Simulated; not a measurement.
# CoF in 3 geometries

Method: PBE, scalar-relativistic, point nuclei, basis target 0.25 meV an atom; all-electron LAPW (development build of 0.2). The cell may be magnetic, which this run leaves out. With so few k-points the values aren't converged over the zone. Atoms are numbered as listed.

Cell A: CoF in a generated model structure, space group P-6m2, 9.94 Å³ an atom. Sampling: 10×10×5 Γ-centred k-points, Fermi–Dirac smearing of 0.1 eV. No spin polarisation.

```xyz
2
Lattice="-0.0775 2.0851 -1.2126 1.4964 -1.7547 -0.7114 -2.8214 -1.4608 -2.3317" Properties=species:S:1:pos:R:3 pbc="T T T"
Co    0.0000    0.0000    0.0000
F    -0.4390   -1.2051   -2.0443
```

Cell B: CoF in a generated model structure, strained or displaced out of its symmetry, 11.69 Å³ an atom. Sampling: 4×4×2 (shift 0.5, 0.5, 0.5) k-points, Fermi–Dirac smearing of 0.15 eV. No spin polarisation.

Lattice vectors (Å):
```
-0.4901  1.8724  1.7062
-0.2605  0.4078 -2.4752
-3.9639 -1.3791 -0.1499
```

```json
{"atom": "Co1", "x": "0.3606", "y": "0.7459", "z (fractional)": "0.5809"}
{"atom": "F2", "x": "0.7079", "y": "0.4464", "z (fractional)": "0.0771"}
```

Cell C: CoF in a generated model structure, strained or displaced out of its symmetry, 9.89 Å³ an atom. Sampling: 4×4×2 (shift 0.5, 0.5, 0.5) k-points, Fermi–Dirac smearing of 0.15 eV. No spin polarisation.

Lattice vectors (Å):
```
-0.6075  0.8747  2.2769
 2.2240 -0.4599 -0.5888
 0.2785  3.5809 -1.6732
```

```
atom       x       y  z (fractional)
 Co1  0.6561  0.9496          0.2912
  F2  0.8912  0.4534          0.6787
```

Order the cells by pressure, lowest first, and give each cell's largest force.

B: -15.32 GPa, 0.13 eV/Å; A: -0.50 GPa, 0.00 eV/Å; C: 21.35 GPa, 1.23 eV/Å.

In full, cell A:

All forces vanish by symmetry or stay under 0.004 eV/Å.

Stress tensor (GPa, compression positive), pressure -0.50 GPa:
```
 -9.19 -12.87 -20.55
-12.87   9.01 -10.64
-20.55 -10.64  -1.31
```

In full, cell B:

```
atom  Fx (eV/Å)  Fy (eV/Å)  Fz (eV/Å)
 Co1     -0.078     -0.004      0.101
  F2      0.078      0.004     -0.101
```

Pressure -15.32 GPa; stress xx yy zz yz xz xy (GPa, compression positive): -38.22 -7.41 -0.32 0.36 4.77 -8.91.

In full, cell C:

Forces in eV/Å:
```
Co1 -0.258 -1.069  0.541
F2   0.258  1.069 -0.541
```

Pressure 21.35 GPa; stress xx yy zz yz xz xy (GPa, compression positive): 35.16 9.74 19.14 1.39 -1.71 0.57.

Cost: 3 timed runs behind this (PBE single point; inputs of 2 atoms) took 4 to 6 s of wall time each, on one thread (processor not recorded). Launch command: `dft run in.yaml --backend cpu --pin off --plain --threads 1 --events-out e.ndjson --runs-dir o`. The hosts were shared with other jobs, which can slow a run.
